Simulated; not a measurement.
A run. Input:

Input:
```yaml
crystal:
  lattice:
    - [1.471961349, 0.8498372811, 6.2143706491]
    - [-1.471961349, 0.8498372811, 6.2143706491]
    - [0.0, -1.6996745622, 6.2143706491]
  atoms:
    - { symbol: Rh, position: [0.5, 0.5, 0.5] }
    - { symbol: Pt, position: [0.0, 0.0, 0.0] }
    - { symbol: N, position: [0.8954672752, 0.8954672752, 0.8954672752] }
    - { symbol: N, position: [0.1045327248, 0.1045327248, 0.1045327248] }
kpoints:
  mp_grid: { grid: [16, 16, 16] }
basis: { xc_grid: 2 }
hamiltonian:
  xc: pbe
  pseudopotentials: { paw: { folder: ./paw }, kind: paw }
scf:
  occupations: { method: gaussian, width: 0.05 }
relax:
  f_tol: 0.01
  max_steps: 60
  cell: { stress_tol: 0.03 }
output: { eigenvalues: true }
```

Output (shortened):

```
basis.fft_grid_basis auto: the FFT boxes are laid along the combinations [[1, 0, -1], [0, 1, -1], [0, 0, 1]] of the cell's own vectors, 2.944, 2.944 and 6.443 …
Pseudopotential: Rh, paw, valence charge 17
Pseudopotential: Pt, paw, valence charge 18
Pseudopotential: N, paw, valence charge 5
Functional definition: PBE
Crystal: 4 atoms, lattice volume = 46.642 Å³
Basis set: ecut = 420 eV, 897 PW (Γ), FFT grids on a1−a3, a2−a3, a3, exchange–correlation on 40×40×90 points (8 copies of the dense FFT grid, shifted against one another)
Bands: 27, of which v1, the nominal top of the filled ones, is band 23 counted from 1 (22 counted from 0)
Symmetry: 12 space group operations
Space group: R-3m (ITA 166), of the structure as read, at distance tolerance 3.6e-5 Å
k-points: 417 of 4096
SCF iter   1: F=—  HF=-19695.585379 eV  |F-HF|=—  |Δ(HF+E_count)|=         —  Δρ=1.70e-1  dr2=1.98e1  ethr=3.10e-3  ⟨swp⟩=5.1  Hψ=39719  notcnv=0
preconditioner: auto → Kerker (q_TF=auto, 2.712 Å⁻¹)
SCF iter   2: F=—  HF=-19693.987915 eV  |F-HF|=—  |Δ(HF+E_count)|=    1.60e0  Δρ=8.74e-2  dr2=5.48e0  ethr=3.10e-3  ⟨swp⟩=2.7  Hψ=22249  notcnv=0  defer=73
SCF iter   3: F=—  HF=-19693.439812 eV  |F-HF|=—  |Δ(HF+E_count)|=   5.48e-1  Δρ=1.59e-2  dr2=4.16e-1  ethr=3.10e-3  ⟨swp⟩=2.1  Hψ=18417  notcnv=0  defer=62
SCF iter   4: F=—  HF=-19693.408239 eV  |F-HF|=—  |Δ(HF+E_count)|=   3.16e-2  Δρ=4.81e-3  dr2=7.46e-2  ethr=9.24e-4  ⟨swp⟩=1.5  Hψ=14650  notcnv=0  defer=57
SCF iter   5: F=—  HF=-19693.399782 eV  |F-HF|=—  |Δ(HF+E_count)|=   8.46e-3  Δρ=3.00e-3  dr2=2.62e-2  ethr=1.66e-4  ⟨swp⟩=1.4  Hψ=11567  notcnv=0  defer=62
SCF iter   6: F=—  HF=-19693.396695 eV  |F-HF|=—  |Δ(HF+E_count)|=   3.09e-3  Δρ=1.17e-3  dr2=2.96e-3  ethr=5.82e-5  ⟨swp⟩=1.0  Hψ=11225  notcnv=0  defer=61
SCF iter   7: F=—  HF=-19693.396282 eV  |F-HF|=—  |Δ(HF+E_count)|=   4.12e-4  Δρ=1.95e-4  dr2=2.69e-5  ethr=6.57e-6  ⟨swp⟩=1.5  Hψ=12090  notcnv=0  defer=61
SCF iter   8: F=—  HF=-19693.396312 eV  |F-HF|=—  |Δ(HF+E_count)|=   2.99e-5  Δρ=6.73e-5  dr2=6.07e-6  ethr=5.97e-8  ⟨swp⟩=2.1  Hψ=17216  notcnv=0  defer=61
SCF iter  10: F=-19693.396312 eV  HF=-19693.396312 eV  |F-HF|=4.26e-10  |Δ(HF+E_count)|=   3.98e-9  Δρ=2.62e-6  dr2=4.32e-9  ethr=2.22e-10  ⟨swp⟩=4.9  Hψ=38789  notcnv=0
SCF 1 converged in 10 iterations: F = -19693.396312 eV  dr2 = 4.32e-9
relax step   1: F+E_penalty+E_count = -19693.39631184 eV  Δ(F+E_penalty+E_count) = +0.000e0 eV  max|allowed force component| = 2.839e-2 eV/Å  Δτ_max = 0.0000 Å  P = -0.301 GPa  Ω = 46.642 Å³  (10 SCF iters, dr2 threshold 1.00e-7 eV, accepted)
Crystal: 4 atoms, lattice volume = 46.564 Å³
iter 1 solved again at ethr=3.46e-7 eV; its pass at ethr=3.10e-3 eV (dr2=1.56e-4 eV) is discarded
SCF iter   1: F=—  HF=-19693.396543 eV  |F-HF|=—  |Δ(HF+E_count)|=         —  Δρ=4.97e-4  dr2=1.58e-4  ethr=3.46e-7  ⟨swp⟩=2.3  Hψ=50051  notcnv=0
preconditioner: auto → Kerker (q_TF=auto, 2.713 Å⁻¹)
SCF iter   2: F=—  HF=-19693.396550 eV  |F-HF|=—  |Δ(HF+E_count)|=   6.95e-6  Δρ=2.37e-4  dr2=4.28e-5  ethr=3.46e-7  ⟨swp⟩=1.0  Hψ=11259  notcnv=0
SCF iter   3: F=—  HF=-19693.396545 eV  |F-HF|=—  |Δ(HF+E_count)|=   4.86e-6  Δρ=3.93e-5  dr2=2.48e-6  ethr=9.50e-8  ⟨swp⟩=1.0  Hψ=11259  notcnv=0
iter 4 did not close the SCF: its close was put off for the readings that it lacked (scf_convergence_deferred on its scf_iter line)
SCF iter   4: F=-19693.396545 eV  HF=-19693.396545 eV  |F-HF|=2.67e-7  |Δ(HF+E_count)|=   3.41e-7  Δρ=1.14e-5  dr2=3.08e-7  ethr=5.51e-9  ⟨swp⟩=1.0  Hψ=11264  notcnv=0
iter 5 did not close the SCF: its close was put off for the readings that it lacked (scf_convergence_deferred on its scf_iter line)
SCF iter   5: F=-19693.396545 eV  HF=-19693.396545 eV  |F-HF|=5.17e-8  |Δ(HF+E_count)|=   6.73e-8  Δρ=6.42e-6  dr2=5.63e-8  ethr=6.84e-10  ⟨swp⟩=2.5  Hψ=17067  notcnv=0
SCF iter   6: F=-19693.396545 eV  HF=-19693.396545 eV  |F-HF|=8.62e-10  |Δ(HF+E_count)|=   7.62e-9  Δρ=1.70e-6  dr2=1.65e-9  ethr=1.25e-10  ⟨swp⟩=2.0  Hψ=31431  notcnv=0
SCF 2 converged in 6 iterations: F = -19693.396545 eV  dr2 = 1.65e-9
relax step   2: F+E_penalty+E_count = -19693.39654482 eV  Δ(F+E_penalty+E_count) = -2.330e-4 eV  max|allowed force component| = 1.290e-2 eV/Å  Δτ_max = 0.0001 Å  P = +0.035 GPa  Ω = 46.564 Å³  energy of the carried Pulay correction = +1.499e-4 eV  (6 SCF …
Crystal: 4 atoms, lattice volume = 46.575 Å³
iter 1 solved again at ethr=1.04e-8 eV; its pass at ethr=3.10e-3 eV (dr2=4.69e-6 eV) is discarded
SCF iter   1: F=—  HF=-19693.396513 eV  |F-HF|=—  |Δ(HF+E_count)|=         —  Δρ=8.69e-5  dr2=4.92e-6  ethr=1.04e-8  ⟨swp⟩=2.0  Hψ=50635  notcnv=0
preconditioner: auto → Kerker (q_TF=auto, 2.713 Å⁻¹)
SCF iter   2: F=—  HF=-19693.396533 eV  |F-HF|=—  |Δ(HF+E_count)|=   2.07e-5  Δρ=4.31e-5  dr2=1.41e-6  ethr=1.04e-8  ⟨swp⟩=1.0  Hψ=11259  notcnv=0
SCF iter   3: F=—  HF=-19693.396533 eV  |F-HF|=—  |Δ(HF+E_count)|=   1.28e-7  Δρ=7.87e-6  dr2=1.39e-7  ethr=3.14e-9  ⟨swp⟩=1.0  Hψ=11259  notcnv=0
SCF iter   4: F=—  HF=-19693.396533 eV  |F-HF|=—  |Δ(HF+E_count)|=   1.89e-8  Δρ=3.10e-6  dr2=2.04e-8  ethr=3.08e-10  ⟨swp⟩=1.0  Hψ=11260  notcnv=0
iter 5 did not close the SCF: its close was put off for the readings that it lacked (scf_convergence_deferred on its scf_iter line)
SCF iter   5: F=-19693.396533 eV  HF=-19693.396533 eV  |F-HF|=1.95e-9  |Δ(HF+E_count)|=   4.28e-9  Δρ=1.45e-6  dr2=2.35e-9  ethr=4.54e-11  ⟨swp⟩=2.5  Hψ=16805  notcnv=0
SCF iter   6: F=-19693.396533 eV  HF=-19693.396533 eV  |F-HF|=0.00e0  |Δ(HF+E_count)|=  2.69e-10  Δρ=3.54e-7  dr2=4.64e-11  ethr=5.22e-12  ⟨swp⟩=1.8  Hψ=33509  notcnv=0
SCF 3 converged in 6 iterations: F = -19693.396533 eV  dr2 = 4.64e-11
relax step   3: F+E_penalty+E_count = -19693.39653318 eV  Δ(F+E_penalty+E_count) = +1.164e-5 eV  max|allowed force component| = 5.913e-3 eV/Å  Δτ_max = 0.0004 Å  P = -0.001 GPa  Ω = 46.575 Å³  energy of the carried Pulay correction = +1.291e-4 eV  (6 SCF …
Crystal: 4 atoms, lattice volume = 46.575 Å³
iter 1 solved again at ethr=1.03e-7 eV; its pass at ethr=3.10e-3 eV (dr2=4.63e-5 eV) is discarded
SCF iter   1: F=—  HF=-19693.396380 eV  |F-HF|=—  |Δ(HF+E_count)|=         —  Δρ=8.87e-6  dr2=9.88e-9  ethr=1.03e-7  ⟨swp⟩=3.0  Hψ=71723  notcnv=0
preconditioner: auto → Kerker (q_TF=auto, 2.713 Å⁻¹)
SCF iter   2: F=—  HF=-19693.396400 eV  |F-HF|=—  |Δ(HF+E_count)|=   2.07e-5  Δρ=4.08e-6  dr2=1.89e-9  ethr=2.20e-11  ⟨swp⟩=3.0  Hψ=25392  notcnv=0
SCF iter   3: F=—  HF=-19693.396400 eV  |F-HF|=—  |Δ(HF+E_count)|=   1.72e-9  Δρ=2.14e-6  dr2=5.07e-10  ethr=4.19e-12  ⟨swp⟩=1.0  Hψ=11259  notcnv=0
iter 4 did not close the SCF: its close was put off for the readings that it lacked (scf_convergence_deferred on its scf_iter line)
SCF iter   4: F=-19693.396400 eV  HF=-19693.396400 eV  |F-HF|=3.64e-12  |Δ(HF+E_count)|=  6.69e-10  Δρ=2.17e-7  dr2=1.12e-11  ethr=1.13e-12  ⟨swp⟩=2.4  Hψ=16395  notcnv=0
iter 5 did not close the SCF: its close was put off for the readings that it lacked (scf_convergence_deferred on its scf_iter line)
SCF iter   5: F=-19693.396400 eV  HF=-19693.396400 eV  |F-HF|=0.00e0  |Δ(HF+E_count)|=    0.00e0  Δρ=5.69e-8  dr2=8.09e-13  ethr=1.00e-12  ⟨swp⟩=1.0  Hψ=11259  notcnv=0
iter 6 did not close the SCF: its close was put off for the readings that it lacked (scf_convergence_deferred on its scf_iter line)
SCF iter   6: F=-19693.396400 eV  HF=-19693.396400 eV  |F-HF|=3.64e-12  |Δ(HF+E_count)|=  7.28e-12  Δρ=1.43e-8  dr2=6.23e-14  ethr=1.00e-12  ⟨swp⟩=1.0  Hψ=11259  notcnv=0
iter 7 did not close the SCF: its close was put off for the readings that it lacked (scf_convergence_deferred on its scf_iter line)
SCF iter   7: F=-19693.396400 eV  HF=-19693.396400 eV  |F-HF|=3.64e-12  |Δ(HF+E_count)|=    0.00e0  Δρ=3.00e-9  dr2=3.82e-15  ethr=1.00e-12  ⟨swp⟩=1.0  Hψ=11259  notcnv=0
SCF iter   8: F=-19693.396400 eV  HF=-19693.396400 eV  |F-HF|=3.64e-12  |Δ(HF+E_count)|=  7.28e-12  Δρ=1.45e-9  dr2=9.45e-16  ethr=1.00e-12  ⟨swp⟩=2.1  Hψ=30282  notcnv=0
SCF 4 converged in 8 iterations: F = -19693.396400 eV  dr2 = 9.45e-16
relax step   4: F+E_penalty+E_count = -19693.39640023 eV  Δ(F+E_penalty+E_count) = +1.330e-4 eV  max|allowed force component| = 5.899e-3 eV/Å  Δτ_max = 0.0000 Å  P = -0.004 GPa  Ω = 46.575 Å³  stress off target by 1.23e-2 GPa  SCF on the basis re-selected at …
basis re-selected at this cell: Δ(F+E_penalty+E_count) = +1.330e-4 eV, ΔP = -0.004 GPa vs the last step
the relaxation is at rest under the 12 symmetry operations that the run kept from its start: a minimum is not shown …
SCF converged after 8 iterations
Stability not checked: this state was not tested for a lower state beside it, because too few of the mixer's solves of this state at the end of the SCF gave a …
Free energy (F): -19693.396400 eV
Harris-Foulkes:  -19693.396400 eV  (|F-HF|=3.64e-12)
Internal energy: -19693.393094 eV  (E = F + TS)
E sigma→0 (E₀):  -19693.394747 eV
Entropy (-TS):   -0.003307 eV (-0.827 meV/atom)
Fermi energy:    16.424772 eV
--- Per-component energies (eV) ---
  E_band       = -367.981441
  E_kinetic    = 1381.958592
  E_local      = -3936.645425  (includes V_loc(G=0)·N_el)
  E_nonlocal   = 571.537001
  E_hartree    = 1465.009522
  E_xc         = -549.725081
  E_vxc        = -670.949860  (∫ρ·V_xc dr)
  E_paw        = -13340.914030  (= ΣΔE_a)
  E_vpaw       = -643.903727  (= ΣTr[D̂ρ^β])
  E_aug_tail   = 0.002936  (compensation charges beyond the density's cutoff)
  E_ewald      = -5284.616609
  E_smearing   = -0.003307  (= −TS)
  E_closure    = 0.000000  (closes the sum)
  Σ components = -19693.396400   (vs F -19693.396400, Δ=0.00e0)
  [band-id]    e_kinetic+e_local+e_nonlocal+2·e_hartree+e_vxc+e_vpaw+e_augmentation_tail = -367.981441   (vs E_band -367.981441, Δ=4.00e-7)
--- Forces (eV/Å), atoms counted from 1 ---
  atom   1  Rh     0.00000000     0.00000000     0.00000000
  atom   2  Pt     0.00000000     0.00000000     0.00000000
  atom   3  N      0.00000000     0.00000000    -0.00589875
  atom   4  N      0.00000000     0.00000000     0.00589875
  max |Σ_I F_I| component: 1.85e-17 eV/Å
--- Stress (GPa, compression-positive) ---
       -0.012316       0.000000       0.000000
        0.000000      -0.012316       0.000000
        0.000000       0.000000       0.012294
  P = ⅓ Tr σ = -0.0041 GPa (-0.041 kbar)
--- Band table (eV; the first three rows and the last of 417) ---
  k-point 0: bands = ["-82.3035", "-62.8846", "-36.8622", "-36.1236", "-36.1236", "-30.7022", "-30.6965", "-30.6965", "-0.1317", "2.0856", "7.7695", "10.1424", "10.5375", "10.5375", "13.4936", "13.4936", "13.8538", "14.0318", "14.0318", "14.3567", "14.6250", …
  k-point 1: bands = ["-82.3032", "-62.8837", "-36.8614", "-36.1305", "-36.1254", "-30.7063", "-30.7006", "-30.6988", "-0.0730", "2.0752", "7.8430", "10.2403", "10.4359", "10.5800", "13.4235", "13.5540", "13.8748", "13.9331", "13.9938", "14.3692", "14.4517", …
  k-point 2: bands = ["-82.3023", "-62.8810", "-36.8591", "-36.1499", "-36.1303", "-30.7341", "-30.7054", "-30.6960", "0.0977", "2.0447", "8.0541", "10.2019", "10.5153", "10.6968", "13.1436", "13.5281", "13.6050", "13.9011", "13.9524", "14.2632", "14.4304", …
  k-point 416: bands = ["-82.3035", "-62.8846", "-36.8621", "-36.1236", "-36.1236", "-30.7024", "-30.6965", "-30.6965", "0.3625", "1.2291", "9.5152", "10.1323", "10.6946", "10.6946", "10.9714", "13.4031", "13.4031", "13.5226", "13.5226", "14.1511", "14.1511", …
--- Relaxed structure (3 steps of the walk, 3 accepted, 1 SCFs on fresh bases) ---
  F+E_penalty+E_count = -19693.39640023 eV   max|allowed force component| = 5.899e-3 eV/Å   (the final SCF, on the basis selected at the relaxed cell)
  cell:  # Å, volume = 46.5745 Å³
    - [1.4708579887653919, 0.8492002557534092, 6.214642833303153]
    - [-1.4708579887653919, 0.8492002557534092, 6.214642833303153]
    - [0.0, -1.69840051150682, 6.214642833303153]
  atoms:
    - { symbol: Rh, position: [0.5000000000000001, 0.5000000000000001, 0.5000000000000001] }
    - { symbol: Pt, position: [0.0, 0.0, 0.0] }
    - { symbol: N, position: [0.8954507137393372, 0.8954507137393372, 0.895450713739337] }
    - { symbol: N, position: [0.10454928626066295, 0.10454928626066295, 0.10454928626066295] }
```

Cost: about 100 core-seconds (a rough figure) on shared cores.

The start of the workflow was typed in or built on a structure type; neither database checked (COD, Materials Project) lists it. Its standing as an ambient phase is unchecked. The PBE relaxation kept the symmetry of its start; whether a distortion lowers the energy is not shown. The run is not spin-polarised. Its formation energy is positive at this level, so the cell may be metastable or incomplete. Spin–orbit coupling is left out wherever it is not named.

Potentials: the earlier of the program's two PAW sets.

The program is a plane-wave DFT code.
